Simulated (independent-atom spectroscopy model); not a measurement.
**Angle-resolved photoemission from 0.44 nm GaN on SrTiO₃**

Model calculation of the angle-resolved photoelectron peak ratio of a uniform film on a substrate, with effective attenuation lengths from TPP-2M inelastic mean free paths (nominal band gaps) corrected for elastic scattering by the single-scattering albedo, Dirac-Hartree-Slater cross sections, magic-angle geometry in the dipole approximation. Angles are from the surface normal. Film GaN (6.05 g/cm³) on SrTiO₃ (5.12 g/cm³), photon energy 1486.7 eV, peaks Ga 2p3/2 (film) and O 1s (substrate).

Attenuation lengths: 0.713 nm for the film peak in the film, 1.51 nm for the substrate peak in the film and 1.58 nm in the substrate.

The ratio is R = R∞·[1 − exp(−d/(L_f cos θ))]/exp(−d/(L_s cos θ)), with L_f and L_s the first two lengths and R∞ = 2.841 the ratio of the bulk signals, which holds the third.

```tsv
emission angle (°)	film/substrate ratio
0	1.75
10	1.78
20	1.86
30	2.03
40	2.30
45	2.50
50	2.76
55	3.11
```
